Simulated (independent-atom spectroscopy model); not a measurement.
Simulated ion backscattering from a thin film (Rutherford cross sections with L'Ecuyer screening, mean atomic weights, no energy loss or resonances); ideal resolution, and atoms about as light as the ion give no peak. Conditions: 2 MeV ⁴He ions, scattering angle 150°.

Question: Which composition gives this spectrum?

```
energy (keV)  relative intensity
        1463                65.4
        1741               100.0
```

In this model the signal per atom, relative to the largest, is 0.218 for the peak at 1463, 1.00 for the peak at 1741.

A. Ti₂Ag
B. TiAg
C. Ti₂Ag₃
D. Ti₃Ag

Answer: D. Assignments: 1463 Ti, 1741 Ag. Intensity over signal per atom gives Ti 65.4/0.218 ≈ 300, Ag 100.0/1.00 ≈ 100, in the ratio 3 : 1.
